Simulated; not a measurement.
Ti2CHO2:
```xyz
6
Lattice="3.0385 0.0000 0.0000 -1.5192 2.6314 0.0000 0.0000 0.0000 38.0000" Properties=species:S:1:pos:R:3 pbc="T T F"
O      0.0000     1.7543    16.1786
Ti     1.5192     0.8771    17.1027
C      0.0000     0.0000    18.4336
Ti     0.0000     1.7543    19.5834
O      1.5192     0.8771    20.8501
H      1.5192     0.8771    21.8214
```
Free-standing layer in the xy plane with vacuum along z and no interaction between images.

Relaxed with PBE.

Problem. All from PBE (plane waves, PAW), unless another level is named. Give the dynamical stability at Γ.

Solution. no clearly imaginary mode.

Problem. Next, the highest zone-centre frequency?

Solution. 3598 cm⁻¹.

Space group P3m1 (Janus MXene-type). The layer was typed in or built on a layer type; whether it exists free-standing was not checked. The PBE relaxation kept the symmetry of its start. The workflow began spin-polarised and lost its moments. The compound may be a true metal, but semilocal functionals without U, or a wrong spin order, can also close a gap. As this level gives no gap, phonon frequencies hold no LO–TO term and depend on the k-mesh and smearing (Fermi–Dirac, 0.1 eV here).

Potentials: the later of the program's two PAW sets.
